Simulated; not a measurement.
# SiGe, first-principles data

SiGe:
```yaml
crystal:
  lattice:
    - [1.42950, 0.82532, 4.68746]
    - [-1.42950, 0.82532, 4.68746]
    - [0.00000, -1.65065, 4.68746]
  atoms:
    - { symbol: Ge, position: [0.00000, 0.00000, 0.00000] }
    - { symbol: Si, position: [0.50000, 0.50000, 0.50000] }
```

Space group R-3m (No. 166); conventional cell a = b = 2.8590 Å, c = 14.0624 Å, α = β = 90.00°, γ = 120.00°.

Method: the unnamed program at the PBEsol level (PAW). The cell and atoms are relaxed at this level. Other levels are named where they apply.

**Cell and energy**

```
Item                                                               Result
-----------------------------------------------------  ------------------
Volume per atom                                                  16.59 Å³
Density                                                        5.04 g/cm³
Formation energy from the elements (no fitted shifts)  40 kJ/mol of atoms
```

**Electronic structure**

```
Property                                                                    Result
------------------------------------  --------------------------------------------
Electronic character                                             metallic (no gap)
Density of states at the Fermi level  0.45 states/eV per atom (mean over ±0.08 eV)
Gap with spin–orbit coupling                                       none (metallic)
```

**Mechanics**

```
Property                                                                                               Value
-------------------------------------  ---------------------------------------------------------------------
Bulk modulus (Birch–Murnaghan fit)                                                                  81.2 GPa
Pressure derivative B′                                                                                   4.3
Elastic constants (relaxed ions, GPa)  C11 = 95.9, C12 = 75.2, C13 = 68.3, C14 = -11.7, C33 = 106, C44 = 1.7
Mechanical stability                                                  unstable (C has a negative eigenvalue)
```

**Phonons**

```
Property                                                Result
-----------------------------  -------------------------------
Highest zone-centre frequency                         23.7 meV
Zone-centre stability          unstable, softest mode 34i cm⁻¹
```

The start of the workflow was typed in or built on a structure type; neither database checked (COD, Materials Project) lists it. Whether it is the stable phase at ambient conditions was not checked. The cell was relaxed with PBEsol under the symmetry of its start. Its formation energy is positive at this level, so the cell may be metastable or incomplete. As this level gives no gap, shear constants depend on the k-mesh and smearing (Fermi–Dirac, 0.1 eV here). As this level gives no gap, phonon frequencies hold no LO–TO term and depend on the k-mesh and smearing (Fermi–Dirac, 0.1 eV here). On the denser mesh and wider smearing of the elastic run this cell carries a stress of 0.3 GPa. The references are the lowest solids computed at this level, not always the standard phases. Spin–orbit coupling is left out wherever it is not named.

Potentials: the earlier of the program's two PAW sets. The files were generated under PBE; for other functionals the program regenerates the frozen cores, and for LDA and PBEsol the local potential too.
